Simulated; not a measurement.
Given:

ZnSe:
```cif
data_Se4Zn4
_chemical_formula_sum 'Zn4 Se4'
_space_group_name_H-M_alt 'Pnma'
_space_group_IT_number 62
_space_group_name_Hall '-P 2ac 2n'
_cell_length_a 6.50874
_cell_length_b 4.12344
_cell_length_c 6.92502
_cell_angle_alpha 90.000
_cell_angle_beta 90.000
_cell_angle_gamma 90.000
loop_
_atom_site_label
_atom_site_type_symbol
_atom_site_symmetry_multiplicity
_atom_site_Wyckoff_symbol
_atom_site_fract_x
_atom_site_fract_y
_atom_site_fract_z
_atom_site_occupancy
Zn1 Zn 4 c 0.14072 0.25000 0.88922 1
Se1 Se 4 c 0.24107 0.75000 0.05873 1
```

This is the r²SCAN+D4-relaxed structure.

Question: All from plane-wave PAW r²SCAN+D4, unless another level is named. Give the Bader charges.

Answer: Zn +0.85, Se -0.85 e.

The start of the workflow was typed in or built on a structure type; neither database checked (COD, Materials Project) lists it. It is not the phase usual at ambient conditions (space group No. 216). The r²SCAN+D4 relaxation kept the symmetry of its start; its stability against distortions is not shown here.

Potentials: the later of the program's two PAW sets.
